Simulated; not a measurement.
A starting guess for TeMo:

```xyz
2
Lattice="0.0000 2.7492 2.7492 2.7492 0.0000 2.7492 2.7492 2.7492 0.0000" Properties=species:S:1:pos:R:3 pbc="T T T"
Mo     0.0000     0.0000     0.0000
Te     2.7492     2.7492     2.7492
```

Task: What pressure does plane-wave PAW PBE find here?

Result: 4.7 GPa.

Task: Cell and atoms are relaxed under the start's symmetry. What changes?

Result: The volume grows by 3.9 % and the energy changes by -11 meV/atom; space group Fm-3m. Structure at the end of this first relaxation, on a coarse k-mesh:
```xyz
2
Lattice="0.0000 2.7847 2.7847 2.7847 0.0000 2.7847 2.7847 2.7847 0.0000" Properties=species:S:1:pos:R:3 pbc="T T T"
Mo     0.0000     0.0000     0.0000
Te     2.7847     2.7847     2.7847
```

The start of the workflow was typed in or built on a structure type; neither database checked (COD, Materials Project) lists it. The cell was relaxed with PBE under the symmetry of its start; its stability against distortions is not shown here. The run is not spin-polarised. Its formation energy is positive at this level, so this hypothetical rock-salt cell is unstable against separation into the elements. Scalar-relativistic: spin–orbit coupling is off unless named, which matters more the heavier the elements.

Potentials: the later of the program's two PAW sets.
